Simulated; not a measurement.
# MgGa2O4, first-principles data

MgGa$_{2}$O$_{4}$:
```cif
data_Ga16Mg8O32
_chemical_formula_sum 'Ga16 Mg8 O32'
_space_group_name_H-M_alt 'Fd-3m :1'
_space_group_IT_number 227
_space_group_name_Hall 'F 4d 2 3 -1d'
_cell_length_a 8.44947
_cell_length_b 8.44947
_cell_length_c 8.44947
_cell_angle_alpha 90.000
_cell_angle_beta 90.000
_cell_angle_gamma 90.000
loop_
_atom_site_label
_atom_site_type_symbol
_atom_site_symmetry_multiplicity
_atom_site_Wyckoff_symbol
_atom_site_fract_x
_atom_site_fract_y
_atom_site_fract_z
_atom_site_occupancy
Ga1 Ga 16 c 0.12500 0.12500 0.12500 1
Mg1 Mg 8 b 0.50000 0.50000 0.50000 1
O1 O 32 e 0.36393 0.36393 0.36393 1
```
(The calculation used a cell of 14 atoms; values per cell refer to that cell.)

Space group Fd-3m (No. 227), spinel; conventional cell a = 8.449 Å, b = 8.449 Å, c = 8.449 Å, α = 90.00°, β = 90.00°, γ = 90.00°.

Method: plane-wave PAW PBE. The cell and atoms are relaxed at this level. Other levels are named where they apply.

Cell and energy:

```
Property                                                      Result
-----------------------------------------------------  -------------
Volume per atom                                             10.77 Å³
Density                                                   5.02 g/cm³
Formation energy from the elements (no fitted shifts)  -2.09 eV/atom
```

Electronic structure:

```
Item                                                                                                                    Value
---------------------------------------------------------------------  ------------------------------------------------------
Band gap                                                                                                     3.13 eV (direct)
Valence-band maximum                                                                                                     at Γ
Conduction-band minimum                                                                                                  at Γ
Electron effective mass                                                                                   0.28 mₑ (isotropic)
Electron effective mass with spin–orbit coupling                                                          0.28 mₑ (isotropic)
Hole effective mass, band 1 of 3 at the edge                            11 along [100], 2.9 along [110], 2.4 along [111] (mₑ)
Hole effective mass, band 2 of 3 at the edge                           1.0 along [100], 1.4 along [110], 1.2 along [111] (mₑ)
Hole effective mass, band 3 of 3 at the edge                           1.0 along [100], 1.0 along [110], 1.2 along [111] (mₑ)
Hole effective mass with spin–orbit coupling, band 1 of 2 at the edge  2.6 along [100], 2.0 along [110], 1.8 along [111] (mₑ)
Hole effective mass with spin–orbit coupling, band 2 of 2 at the edge  1.0 along [100], 1.2 along [110], 1.3 along [111] (mₑ)
HSE06 gap on the PBE cell                                                                                             4.78 eV
Gap with spin–orbit coupling                                                                                          3.12 eV
```

Mechanics:

```
Item                                                                          Result
--------------------------------------------  --------------------------------------
Bulk modulus (Birch–Murnaghan fit)                                         1620 kbar
Pressure derivative B′                                                           4.4
Elastic constants (relaxed ions, GPa)                C11 = 220, C12 = 133, C44 = 109
Mechanical stability                          stable (all eigenvalues of C positive)
Hill bulk and shear moduli                                          162 and 75.5 GPa
Young's modulus                                                              196 GPa
Poisson's ratio                                                                 0.30
Debye temperature from the elastic constants                                   584 K
```

Dielectric response:

```
Property                                                                         Result
--------------------------------------------------------  -----------------------------
Electronic dielectric constant ε∞ (DFPT)                                           3.75
Static dielectric constant ε0 (ions relaxed, cell fixed)                           10.8
Born charges (a third of the trace)                       Ga +2.98, Mg +2.15, O -2.03 e
```

Phonons:

```
Quantity                                                                  Result
--------------------------------------------------  ----------------------------
Highest zone-centre frequency (without LO–TO term)                      662 cm⁻¹
Zone-centre stability                                     no imaginary mode at Γ
Dynamical stability on the path                     stable (no imaginary branch)
Zero-point energy                                                  68.1 meV/atom
Vibrational entropy at 300 K                             17.0 J/(K·mol of atoms)
```

Charges:

```
Quantity                               Value
-------------  -----------------------------
Bader charges  Ga +1.87, Mg +1.72, O -1.37 e
```

Symmetry was held in the PBE relaxation. The references are the lowest solids computed at this level, not always the standard phases (solids in place of the gases). Scalar-relativistic: spin–orbit coupling is off unless named, which matters more the heavier the elements.

Potentials: the later of the program's two PAW sets.
